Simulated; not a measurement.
Q: Each is relaxed and computed with an electronic-structure code at the PBE level (PAW). Which is the only metal?
A. ZrSe2, CdI2 type
B. ZrGe, P-6m2 (Zr on 1a, Ge on 1f)
C. SiGe, Pmma (Si on 2e, Si on 2f, Ge on 2e, Ge on 2f)
D. TlBr, P-6m2 (Tl on 1a, Br on 1f)

A: B, ZrGe, P-6m2 (Zr on 1a, Ge on 1f). ZrGe: metal; TlBr: gap 2.30 eV (direct); SiGe: gap 0.37 eV (indirect); ZrSe2: gap 0.42 eV (indirect). Constructed cells (a structure type filled with these elements, in neither database checked): ZrGe, P-6m2 (Zr on 1a, Ge on 1f); TlBr, P-6m2 (Tl on 1a, Br on 1f). Typed or built starts, not in the databases checked: SiGe, Pmma (Si on 2e, Si on 2f, Ge on 2e, Ge on 2f). Weakly bound layers, chains or molecules computed without a dispersion correction, so cells and soft constants are ill determined: ZrSe2, CdI2 type. All cells were relaxed under the symmetry of their starts (and spin orders); stability against distortions was not tested throughout. Rows with no word on spin ran without spin polarisation. Scalar-relativistic: spin–orbit coupling is off unless named, which matters more the heavier the elements.

Potentials: the later of the program's two PAW sets.
